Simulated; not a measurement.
## Property card for TeMo

TeMo:
```
TeMo
1.0
    3.33518     0.00000     0.00000
    0.00000     3.33518     0.00000
    0.00000     0.00000     3.33518
Mo Te
1 1
Direct
  0.00000   0.00000   0.00000
  0.50000   0.50000   0.50000
```

Space group Pm-3m (No. 221), CsCl type; conventional cell a = b = c = 3.335 Å, α = β = γ = 90.00°.

Method: PBE (plane waves, PAW). Structure relaxed to zero pressure with the same functional. Other levels are named where they apply.

Cell and energy:

```json
{
 "volume_per_atom": "18.55 Å³",
 "density": "10.01 g/cm³",
 "Formation energy from the elements (no fitted shifts)": "0.35 eV/atom"
}
```

Electronic structure:

```json
{
  "electronic_character": "metallic (no gap)",
  "Density of states at the Fermi level": "0.82 states/eV per atom (mean over ±0.08 eV)",
  "Gap with spin–orbit coupling": "none (metallic)"
}
```

Mechanics:

```json
{
 "Bulk modulus (Birch–Murnaghan fit)": "155 GPa",
 "Pressure derivative B′": "4.6"
}
```

The start of the workflow was typed in or built on a structure type; neither database checked (COD, Materials Project) lists it. Its standing as an ambient phase is unchecked. The PBE relaxation kept the symmetry of its start; its stability against distortions is not shown here. No spin polarisation was allowed. Its formation energy is positive at this level, so the cell may be metastable or incomplete. The references are the lowest solids computed at this level, not always the standard phases. Spin–orbit coupling is left out wherever it is not named.

Potentials: the earlier of the program's two PAW sets.
